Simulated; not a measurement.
Question: ZnCu$_{2}$SnSe$_{4}$ in space group I-42m (No. 121; Sn on 2b, Se on 8i, Cu on 4d, Zn on 2a) is relaxed with plane-wave PAW LDA. What lattice parameters of the conventional cell result?

Answer: a = 5.599 Å, c = 11.184 Å.

Question: Give the free coordinates with the occupied sites.

Answer: In one choice of origin and axes:

```csv
atom,site,symmetry,x,y,z
Sn,2b,-42m,0.0000,0.0000,0.5000
Se,8i,..m,0.2613,0.2613,0.3635
Cu,4d,-4..,0.0000,0.5000,0.2500
Zn,2a,-42m,0.0000,0.0000,0.0000
```

Question: Is it a metal or does it have a gap at this level?

Answer: No gap at this level.

The workflow started from an entry of the Crystallography Open Database (COD). It is not the phase usual at ambient conditions (space group No. 82). The LDA relaxation kept the symmetry of its start; whether a distortion lowers the energy is not shown. No spin polarisation was allowed. A small band overlap can be real or an error of a semilocal functional. Spin–orbit coupling is left out wherever it is not named.

Potentials: the later of the program's two PAW sets.
